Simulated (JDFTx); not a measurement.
An input for a modified build of JDFTx (Ca(100), linear PCM (GLSSA13), water, 1 M KF; bohr, hartree) and the course of its log:

```
lattice \
  8.3230152570 0.0000000000 0.0000000000 \
  0.0000000000 8.3230152570 0.0000000000 \
  0.0000000000 0.0000000000 42.7078104165
coords-type Lattice
ion Ca 0.5000000000 0.5000000000 -0.1461620580 0
ion Ca 0.0000000000 0.0000000000 -0.0487206860 0
ion Ca 0.5000000000 0.5000000000 0.0487206860 0
ion Ca 0.0000000000 0.0000000000 0.1461620580 0
ion-species pseudo/ca_pbe_v1.upf
elec-cutoff 20 100
elec-ex-corr gga-PBE
coulomb-interaction Slab 001
coulomb-truncation-embed 0 0 0
kpoint-folding 6 6 1
elec-smearing Fermi 0.01
elec-n-bands 30
electronic-scf nIterations 100 energyDiffThreshold 1e-08
fluid LinearPCM
pcm-variant GLSSA13
fluid-solvent H2O
fluid-cation K+ 1
fluid-anion F- 1
fluid-minimize nIterations 400 knormThreshold 1e-12
wavefunction read vac.wfns
elec-initial-eigenvals vac.eigenvals
dump-name f0.$VAR
dump End State Ecomponents EigStats BandEigs Forces ElecDensity IonicPositions Fillings Kpoints Dtot FluidDebug BoundCharge FluidDensity
```

```
[one cycle in 5 is shown, and the last three; fluid-solver lines are left out]
	FillingsUpdate:  mu: -0.084318226  nElectrons: 40.000000
SCF: Cycle:  0   F: -147.678843247922913   dF: -6.953e-03   |Residual|: 1.301e-02   |deigs|: 1.317e-03
	FillingsUpdate:  mu: -0.021528929  nElectrons: 40.000000
SCF: Cycle:  5   F: -147.589956879927456   dF: +1.015e-01   |Residual|: 3.210e-02   |deigs|: 3.947e-02
	FillingsUpdate:  mu: -0.027822574  nElectrons: 40.000000
SCF: Cycle: 10   F: -147.627685307464873   dF: -3.851e-02   |Residual|: 2.826e-02   |deigs|: 2.694e-03
	FillingsUpdate:  mu: -0.036426603  nElectrons: 40.000000
SCF: Cycle: 15   F: -147.695109351622904   dF: -7.881e-03   |Residual|: 6.915e-03   |deigs|: 1.051e-02
	FillingsUpdate:  mu: -0.028605083  nElectrons: 40.000000
SCF: Cycle: 20   F: -147.691571168371723   dF: +1.235e-03   |Residual|: 9.565e-03   |deigs|: 5.299e-04
	FillingsUpdate:  mu: -0.029490275  nElectrons: 40.000000
SCF: Cycle: 25   F: -147.687697291360138   dF: -2.640e-03   |Residual|: 1.122e-02   |deigs|: 1.454e-03
	FillingsUpdate:  mu: -0.029261452  nElectrons: 40.000000
SCF: Cycle: 30   F: -147.685012623136487   dF: -1.127e-02   |Residual|: 1.203e-02   |deigs|: 4.270e-03
	FillingsUpdate:  mu: -0.028451063  nElectrons: 40.000000
SCF: Cycle: 35   F: -147.690440093911604   dF: +1.561e-03   |Residual|: 9.531e-03   |deigs|: 1.160e-03
	FillingsUpdate:  mu: -0.031058901  nElectrons: 40.000000
SCF: Cycle: 40   F: -147.693263333117898   dF: -2.446e-03   |Residual|: 9.018e-03   |deigs|: 1.767e-03
	FillingsUpdate:  mu: -0.033096862  nElectrons: 40.000000
SCF: Cycle: 45   F: -147.683990448651770   dF: -3.896e-05   |Residual|: 1.565e-02   |deigs|: 9.985e-04
	FillingsUpdate:  mu: -0.030014104  nElectrons: 40.000000
SCF: Cycle: 50   F: -147.691616877969921   dF: -1.266e-04   |Residual|: 8.969e-03   |deigs|: 5.702e-04
	FillingsUpdate:  mu: -0.029099937  nElectrons: 40.000000
SCF: Cycle: 55   F: -147.691103496839446   dF: -4.419e-03   |Residual|: 9.314e-03   |deigs|: 3.581e-03
	FillingsUpdate:  mu: -0.022603362  nElectrons: 40.000000
SCF: Cycle: 60   F: -147.669458867143476   dF: -5.455e-03   |Residual|: 1.721e-02   |deigs|: 1.326e-03
	FillingsUpdate:  mu: -0.026498394  nElectrons: 40.000000
SCF: Cycle: 65   F: -147.675306580985250   dF: +1.377e-02   |Residual|: 1.753e-02   |deigs|: 4.617e-03
	FillingsUpdate:  mu: -0.013482588  nElectrons: 40.000000
SCF: Cycle: 70   F: -147.642097781797844   dF: -1.653e-02   |Residual|: 2.459e-02   |deigs|: 2.607e-03
	FillingsUpdate:  mu: -0.026971363  nElectrons: 40.000000
SCF: Cycle: 75   F: -147.688027846327230   dF: -6.108e-03   |Residual|: 1.118e-02   |deigs|: 3.231e-03
	FillingsUpdate:  mu: -0.040389742  nElectrons: 40.000000
SCF: Cycle: 80   F: -147.685038314658897   dF: -3.222e-03   |Residual|: 1.560e-02   |deigs|: 1.207e-03
	FillingsUpdate:  mu: -0.028625813  nElectrons: 40.000000
SCF: Cycle: 85   F: -147.690677651588857   dF: -2.711e-03   |Residual|: 1.074e-02   |deigs|: 9.182e-03
	FillingsUpdate:  mu: -0.035002228  nElectrons: 40.000000
SCF: Cycle: 90   F: -147.686323742115604   dF: -1.176e-03   |Residual|: 1.355e-02   |deigs|: 2.462e-03
	FillingsUpdate:  mu: -0.038107049  nElectrons: 40.000000
SCF: Cycle: 95   F: -147.684138762323215   dF: -1.732e-03   |Residual|: 1.502e-02   |deigs|: 6.006e-03
	FillingsUpdate:  mu: +0.004622977  nElectrons: 40.000000
SCF: Cycle: 97   F: -147.521615578220860   dF: +1.558e-01   |Residual|: 4.179e-02   |deigs|: 3.191e-02
	FillingsUpdate:  mu: +0.013546201  nElectrons: 40.000000
SCF: Cycle: 98   F: -147.383887748316738   dF: +1.377e-01   |Residual|: 5.321e-02   |deigs|: 1.025e-02
	FillingsUpdate:  mu: -0.011541932  nElectrons: 40.000000
SCF: Cycle: 99   F: -147.637238089543047   dF: -2.534e-01   |Residual|: 2.522e-02   |deigs|: 2.726e-02
SCF: None of the convergence criteria satisfied after 100 iterations.
IonicMinimize: Iter:   0  F: -147.637238089543047  |grad|_K:  0.000e+00
IonicMinimize: Converged (|grad|_K<1.000000e-04).
```

This run gave no converged result. The electronic loop ended without meeting its threshold, so the last energy, levels and forces aren't results.
